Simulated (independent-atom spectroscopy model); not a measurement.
# KNi₂S₂: neutron scattering length density

Material: KNi₂S₂, density 3.974 g/cm³ (from a cell in the Crystallography Open Database). Calculated from tabulated bound coherent scattering lengths (real part) and cross sections, with absorption scaled as 1/v; nuclear scattering only.

Input settings:

```yaml
task: "neutron"
elements: ["K", "Ni", "S"]
counts: [1, 2, 2]
density: 3.974   # g/cm^3
wavelength: 2.5   # A
hydrogen: "none present"
```

Wavelength 2.5 Å.

| Property | Result |
| --- | --- |
| Scattering length density | 3.25 × 10⁻⁶ Å⁻² |
| Critical q | 0.0128 Å⁻¹ |
| Absorption coefficient | 0.183 cm⁻¹ |
| Incoherent coefficient | 0.116 cm⁻¹ |
| N × coherent cross section (no crystal structure) | 0.329 cm⁻¹ |
| 1/e length, absorption and incoherent | 33.4 mm |
| X-ray scattering length density at Cu Kα (rₑNΣf₁, Henke) | 31.2 × 10⁻⁶ Å⁻² |
